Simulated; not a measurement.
Input file for the program:

Input:
```yaml
crystal:
  lattice:
    - [3.4376369982, 1.9883956658, 0.0]
    - [-3.4376369982, 1.9883956658, 0.0]
    - [-2.3172977302, 0.0, 3.2511322475]
  atoms:
    - { symbol: Ge, position: [0.1246852838, 0.8753147162, 0.374650373] }
    - { symbol: Ge, position: [0.8753147162, 0.1246852838, 0.625349627] }
kpoints:
  mp_grid: { grid: [13, 13, 13] }
basis: { xc_grid: 2 }
hamiltonian:
  xc: lda
  pseudopotentials: { paw: { folder: ./paw }, kind: paw }
scf:
  occupations: { method: gaussian, width: 0.05 }
relax:
  f_tol: 0.002
  max_steps: 60
  cell: { stress_tol: 0.008 }
output: { eigenvalues: true }
```

Output (shortened):

```
Pseudopotential: Ge, paw, valence charge 14
Functional definition: SPW92
Crystal: 2 atoms, lattice volume = 44.445 Å³
Basis set: ecut = 420 eV, 893 PW (Γ), exchange–correlation on 54×54×54 points (8 copies of the dense FFT grid, shifted against one another)
Bands: 18, of which v1, the nominal top of the filled ones, is band 14 counted from 1 (13 counted from 0)
Symmetry: 4 space group operations
Space group: C2/m (ITA 12), of the structure as read, at distance tolerance 3.5e-5 Å
k-points: 595 of 2197
SCF iter   1: F=—  HF=-8431.591145 eV  |F-HF|=—  |Δ(HF+E_count)|=         —  Δρ=3.55e-2  dr2=5.11e-1  ethr=3.10e-3  ⟨swp⟩=5.8  Hψ=50379  notcnv=0
preconditioner: auto → Kerker (q_TF=auto, 2.526 Å⁻¹)
SCF iter   2: F=—  HF=-8431.527925 eV  |F-HF|=—  |Δ(HF+E_count)|=   6.32e-2  Δρ=2.32e-2  dr2=2.55e-1  ethr=1.83e-3  ⟨swp⟩=2.0  Hψ=17577  notcnv=0
SCF iter   3: F=—  HF=-8431.455384 eV  |F-HF|=—  |Δ(HF+E_count)|=   7.25e-2  Δρ=3.93e-3  dr2=1.16e-2  ethr=9.10e-4  ⟨swp⟩=2.2  Hψ=15548  notcnv=0
SCF iter   4: F=—  HF=-8431.454178 eV  |F-HF|=—  |Δ(HF+E_count)|=   1.21e-3  Δρ=2.32e-3  dr2=3.41e-3  ethr=4.14e-5  ⟨swp⟩=2.0  Hψ=16784  notcnv=0
SCF iter   5: F=—  HF=-8431.453771 eV  |F-HF|=—  |Δ(HF+E_count)|=   4.07e-4  Δρ=6.77e-4  dr2=1.26e-4  ethr=1.22e-5  ⟨swp⟩=2.0  Hψ=21420  notcnv=0
SCF iter   6: F=—  HF=-8431.453746 eV  |F-HF|=—  |Δ(HF+E_count)|=   2.56e-5  Δρ=1.17e-4  dr2=3.73e-6  ethr=4.51e-7  ⟨swp⟩=2.0  Hψ=18455  notcnv=0
SCF iter   7: F=—  HF=-8431.453751 eV  |F-HF|=—  |Δ(HF+E_count)|=   5.17e-6  Δρ=3.06e-5  dr2=2.80e-7  ethr=1.33e-8  ⟨swp⟩=2.0  Hψ=18949  notcnv=0
SCF iter   8: F=-8431.453751 eV  HF=-8431.453751 eV  |F-HF|=1.45e-8  |Δ(HF+E_count)|=   3.17e-7  Δρ=5.78e-6  dr2=1.17e-8  ethr=3.57e-10  ⟨swp⟩=5.0  Hψ=48185  notcnv=0
SCF 1 converged in 8 iterations: F = -8431.453751 eV  dr2 = 1.17e-8
relax step   1: F+E_penalty+E_count = -8431.45375131 eV  Δ(F+E_penalty+E_count) = +0.000e0 eV  max|allowed force component| = 4.779e-3 eV/Å  Δτ_max = 0.0000 Å  P = -0.053 GPa  Ω = 44.445 Å³  (8 SCF iters, dr2 threshold 1.00e-7 eV, accepted)
Crystal: 2 atoms, lattice volume = 44.422 Å³
iter 1 solved again at ethr=1.60e-7 eV; its pass at ethr=3.10e-3 eV (dr2=4.49e-5 eV) is discarded
SCF iter   1: F=—  HF=-8431.454168 eV  |F-HF|=—  |Δ(HF+E_count)|=         —  Δρ=4.23e-4  dr2=5.00e-5  ethr=1.60e-7  ⟨swp⟩=3.0  Hψ=69363  notcnv=0
preconditioner: auto → none
SCF iter   2: F=—  HF=-8431.454155 eV  |F-HF|=—  |Δ(HF+E_count)|=   1.27e-5  Δρ=1.97e-4  dr2=7.17e-6  ethr=1.60e-7  ⟨swp⟩=2.0  Hψ=12741  notcnv=0
SCF iter   3: F=-8431.454155 eV  HF=-8431.454155 eV  |F-HF|=3.26e-8  |Δ(HF+E_count)|=   7.16e-7  Δρ=2.96e-5  dr2=1.70e-7  ethr=7.14e-10  ⟨swp⟩=4.1  Hψ=46206  notcnv=0
SCF 2 converged in 3 iterations: F = -8431.454155 eV  dr2 = 1.70e-7
relax step   2: F+E_penalty+E_count = -8431.45415471 eV  Δ(F+E_penalty+E_count) = -4.034e-4 eV  max|allowed force component| = 1.350e-2 eV/Å  Δτ_max = 0.0030 Å  P = -0.016 GPa  Ω = 44.422 Å³  energy of the carried Pulay correction = +4.731e-6 eV  (3 SCF …
Crystal: 2 atoms, lattice volume = 44.414 Å³
iter 1 solved again at ethr=6.38e-9 eV; its pass at ethr=3.10e-3 eV (dr2=1.79e-6 eV) is discarded
SCF iter   1: F=—  HF=-8431.454185 eV  |F-HF|=—  |Δ(HF+E_count)|=         —  Δρ=9.99e-5  dr2=2.08e-6  ethr=6.38e-9  ⟨swp⟩=2.8  Hψ=61550  notcnv=0
preconditioner: auto → none
SCF iter   2: F=—  HF=-8431.454184 eV  |F-HF|=—  |Δ(HF+E_count)|=   6.84e-7  Δρ=4.71e-5  dr2=2.96e-7  ethr=6.38e-9  ⟨swp⟩=2.0  Hψ=12759  notcnv=0
SCF iter   3: F=-8431.454184 eV  HF=-8431.454184 eV  |F-HF|=1.47e-9  |Δ(HF+E_count)|=   8.54e-8  Δρ=5.69e-6  dr2=5.53e-9  ethr=4.07e-11  ⟨swp⟩=3.6  Hψ=48146  notcnv=0
SCF 3 converged in 3 iterations: F = -8431.454184 eV  dr2 = 5.53e-9
relax step   3: F+E_penalty+E_count = -8431.45418439 eV  Δ(F+E_penalty+E_count) = -2.969e-5 eV  max|allowed force component| = 8.748e-4 eV/Å  Δτ_max = 0.0012 Å  P = -0.004 GPa  Ω = 44.414 Å³  energy of the carried Pulay correction = +6.269e-6 eV  (3 SCF …
Crystal: 2 atoms, lattice volume = 44.412 Å³
iter 1 solved again at ethr=5.34e-11 eV; its pass at ethr=3.10e-3 eV (dr2=1.49e-8 eV) is discarded
SCF iter   1: F=—  HF=-8431.454185 eV  |F-HF|=—  |Δ(HF+E_count)|=         —  Δρ=9.18e-6  dr2=1.89e-8  ethr=5.34e-11  ⟨swp⟩=2.1  Hψ=61356  notcnv=0
preconditioner: auto → none
SCF iter   2: F=—  HF=-8431.454185 eV  |F-HF|=—  |Δ(HF+E_count)|=   3.90e-9  Δρ=4.01e-6  dr2=3.12e-9  ethr=5.34e-11  ⟨swp⟩=3.0  Hψ=19458  notcnv=0
SCF iter   3: F=-8431.454185 eV  HF=-8431.454185 eV  |F-HF|=1.24e-10  |Δ(HF+E_count)|=  1.02e-10  Δρ=7.59e-7  dr2=1.01e-10  ethr=1.11e-12  ⟨swp⟩=2.7  Hψ=41266  notcnv=0
SCF 4 converged in 3 iterations: F = -8431.454185 eV  dr2 = 1.01e-10
relax step   4: F+E_penalty+E_count = -8431.45418502 eV  Δ(F+E_penalty+E_count) = -6.296e-7 eV  max|allowed force component| = 4.025e-5 eV/Å  Δτ_max = 0.0000 Å  P =  0.000 GPa  Ω = 44.412 Å³  energy of the carried Pulay correction = +6.729e-6 eV  (3 SCF …
Crystal: 2 atoms, lattice volume = 44.412 Å³
iter 1 solved again at ethr=2.00e-7 eV; its pass at ethr=3.10e-3 eV (dr2=5.61e-5 eV) is discarded
SCF iter   1: F=—  HF=-8431.454177 eV  |F-HF|=—  |Δ(HF+E_count)|=         —  Δρ=3.76e-6  dr2=9.30e-10  ethr=2.00e-7  ⟨swp⟩=2.5  Hψ=74856  notcnv=0
preconditioner: auto → none
SCF iter   2: F=—  HF=-8431.454178 eV  |F-HF|=—  |Δ(HF+E_count)|=   4.05e-7  Δρ=1.83e-6  dr2=2.16e-10  ethr=3.32e-12  ⟨swp⟩=3.2  Hψ=25755  notcnv=0
SCF iter   3: F=—  HF=-8431.454178 eV  |F-HF|=—  |Δ(HF+E_count)|=  2.44e-10  Δρ=3.00e-7  dr2=1.56e-11  ethr=7.73e-13 (applied; sched 1.00e-12)  ⟨swp⟩=2.0  Hψ=18450  notcnv=0
SCF iter   4: F=—  HF=-8431.454178 eV  |F-HF|=—  |Δ(HF+E_count)|=  1.09e-11  Δρ=1.14e-7  dr2=1.12e-12  ethr=5.56e-14 (applied; sched 1.00e-12)  ⟨swp⟩=2.0  Hψ=19041  notcnv=0
SCF iter   5: F=-8431.454178 eV  HF=-8431.454178 eV  |F-HF|=0.00e0  |Δ(HF+E_count)|=    0.00e0  Δρ=4.12e-8  dr2=2.20e-13  ethr=1.00e-12  ⟨swp⟩=4.1  Hψ=38760  notcnv=0
SCF 5 converged in 5 iterations: F = -8431.454178 eV  dr2 = 2.20e-13
relax step   5: F+E_penalty+E_count = -8431.45417781 eV  Δ(F+E_penalty+E_count) = +7.215e-6 eV  max|allowed force component| = 4.322e-5 eV/Å  Δτ_max = 0.0000 Å  P = +0.000 GPa  Ω = 44.412 Å³  stress off target by 5.87e-4 GPa  SCF on the basis re-selected at …
basis re-selected at this cell: Δ(F+E_penalty+E_count) = +7.215e-6 eV, ΔP = +0.000 GPa vs the last step
the relaxation is at rest under the 4 symmetry operations that the run kept from its start: a minimum is not shown …
SCF converged after 5 iterations
Stability not checked: this state was not tested for a lower state beside it, because too few of the mixer's solves of this state at the end of the SCF gave a …
Free energy (F): -8431.454178 eV
Harris-Foulkes:  -8431.454178 eV  (|F-HF|=0.00e0)
Internal energy: -8431.454135 eV  (E = F + TS)
E sigma→0 (E₀):  -8431.454156 eV
Entropy (-TS):   -0.000043 eV (-0.022 meV/atom)
Fermi energy:    8.506579 eV
--- Per-component energies (eV) ---
  E_band       = -305.041820
  E_kinetic    = 187.155104
  E_local      = -4483.640731  (includes V_loc(G=0)·N_el)
  E_nonlocal   = 442.117355
  E_hartree    = 2135.933890
  E_xc         = -143.188674
  E_vxc        = -131.722242  (∫ρ·V_xc dr)
  E_paw        = -3869.150030  (= ΣΔE_a)
  E_vpaw       = -590.819130  (= ΣTr[D̂ρ^β])
  E_aug_tail   = 0.000030  (compensation charges beyond the density's cutoff)
  E_ewald      = -2704.497731
  E_core_change = 3.816653  (= ΣΔE_core)
  E_smearing   = -0.000043  (= −TS)
  E_closure    =  0.000000  (closes the sum)
  Σ components = -8431.454178   (vs F -8431.454178, Δ=0.00e0)
  [band-id]    e_kinetic+e_local+e_nonlocal+2·e_hartree+e_vxc+e_vpaw+e_augmentation_tail = -305.041834   (vs E_band -305.041820, Δ=-1.35e-5)
--- Forces (eV/Å), atoms counted from 1 ---
  atom   1  Ge     0.00004322     0.00000000     0.00003545
  atom   2  Ge    -0.00004322     0.00000000    -0.00003545
  max |Σ_I F_I| component: 0.0 eV/Å
--- Stress (GPa, compression-positive) ---
        0.000290       0.000000       0.000429
        0.000000      -0.000228       0.000000
        0.000429       0.000000      -0.000030
  P = ⅓ Tr σ = 0.0000 GPa (0.000 kbar)
--- Band table (eV; the first three rows and the last of 595) ---
  k-point 0: bands = ["-16.4918", "-16.4918", "-16.4918", "-16.4546", "-16.4546", "-16.2325", "-16.2324", "-16.2324", "-16.2187", "-16.2187", "-4.4755", "8.4761", "8.4855", "8.4855", "8.4856", "11.0219", "11.0220", "11.0220"]
  k-point 1: bands = ["-16.4958", "-16.4957", "-16.4907", "-16.4492", "-16.4492", "-16.2389", "-16.2389", "-16.2337", "-16.2130", "-16.2130", "-4.4020", "7.0417", "8.3371", "8.3371", "9.3949", "11.2190", "11.2190", "11.3506"]
  k-point 2: bands = ["-16.5032", "-16.5032", "-16.4879", "-16.4381", "-16.4381", "-16.2490", "-16.2490", "-16.2370", "-16.2049", "-16.2049", "-4.1836", "5.5115", "8.0101", "8.0101", "9.4324", "11.6506", "11.6506", "12.4143"]
  k-point 594: bands = ["-16.5292", "-16.5255", "-16.4600", "-16.4020", "-16.3624", "-16.3087", "-16.3060", "-16.2496", "-16.1779", "-16.1747", "-1.5751", "0.6608", "5.1872", "5.4913", "9.1536", "9.8557", "16.7571", "17.0600"]
--- Relaxed structure (4 steps of the walk, 4 accepted, 1 SCFs on fresh bases) ---
  F+E_penalty+E_count = -8431.45417781 eV   max|allowed force component| = 4.322e-5 eV/Å   (the final SCF, on the basis selected at the relaxed cell)
  cell:  # Å, volume = 44.4115 Å³
    - [3.4424107816951235, 1.9875036735574643, 0.01352072114605337]
    - [-3.4424107816951235, 1.9875036735574643, -0.01352072114605337]
    - [-2.307728547971947, -3.2406691028059433e-18, 3.2365375713361724]
  atoms:
    - { symbol: Ge, position: [0.12499933387496709, 0.8750006661250328, 0.3749992574342966] }
    - { symbol: Ge, position: [0.8750006661250327, 0.12499933387496709, 0.6250007425657031] }
```

Cost: around 100 core-seconds (rough) on shared cores.

The relaxed structure has space group Fd-3m (diamond). The start was a slightly distorted form of it with space group C2/m, so the LDA relaxation raised the symmetry. Spin–orbit coupling is left out wherever it is not named.

Potentials: the earlier of the program's two PAW sets. The files were generated under PBE; for other functionals the program regenerates the frozen cores, and for LDA and PBEsol the local potential too.

The program is a plane-wave DFT code.
